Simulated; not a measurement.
Computed properties of WS₂

WS2:
```cif
data_S8W4
_chemical_formula_sum 'W4 S8'
_space_group_name_H-M_alt 'P 1'
_space_group_IT_number 1
_cell_length_a 5.93957
_cell_length_b 5.86366
_cell_length_c 5.82347
_cell_angle_alpha 90.000
_cell_angle_beta 90.000
_cell_angle_gamma 90.000
loop_
_space_group_symop_operation_xyz
  'x, y, z'
loop_
_atom_site_label
_atom_site_type_symbol
_atom_site_fract_x
_atom_site_fract_y
_atom_site_fract_z
_atom_site_occupancy
W1 W 0.06469 0.26601 0.24009 1
W2 W 0.93531 0.73399 0.74009 1
W3 W 0.43531 0.26601 0.74009 1
W4 W 0.56469 0.73399 0.24009 1
S1 S 0.38550 0.07702 0.38161 1
S2 S 0.61450 0.92298 0.88161 1
S3 S 0.11450 0.07702 0.88161 1
S4 S 0.88550 0.92298 0.38161 1
S5 S 0.77002 0.44287 0.49130 1
S6 S 0.22998 0.55713 0.99130 1
S7 S 0.72998 0.44287 0.99130 1
S8 S 0.27002 0.55713 0.49130 1
```

Space group Pca2_1 (No. 29); conventional cell a = 5.9396 Å, b = 5.8637 Å, c = 5.8235 Å, α = β = γ = 90.00°.

Method: r²SCAN in a plane-wave PAW code. Structure relaxed to zero pressure with the same functional. Other levels are named where they apply.

Cell and energy:

```json
{
 "volume_per_atom": "16.90 Å³",
 "density": "8.12 g/cm³",
 "Formation energy from the elements (no fitted shifts)": "-0.28 eV/atom"
}
```

Electronic structure:

```json
{
 "electronic_character": "metallic (no gap)",
 "Density of states at the Fermi level": "0.10 states/eV per atom (mean over ±0.08 eV)"
}
```

Magnetism:

```json
{
  "magnetic_order": "non-magnetic (starting moments vanished)"
}
```

Mechanics:

```json
{
 "Bulk modulus (Birch–Murnaghan fit)": "141 GPa",
 "Pressure derivative B′": "4.4"
}
```

Charges:

```json
{
 "bader_charges": "W +1.60, S -0.80 e"
}
```

The start of the workflow was typed in or built on a structure type; neither database checked (COD, Materials Project) lists it. It is not the phase usual at ambient conditions (space group No. 194). The cell was relaxed with r²SCAN under the symmetry of its start; whether a distortion lowers the energy is not shown. The workflow began spin-polarised and lost its moments. The references are the lowest solids computed at this level, not always the standard phases. Scalar-relativistic: spin–orbit coupling is off unless named, which matters more the heavier the elements.

Potentials: the earlier of the program's two PAW sets. The files were generated under PBE; for other functionals the program regenerates the frozen cores, and for LDA and PBEsol the local potential too.
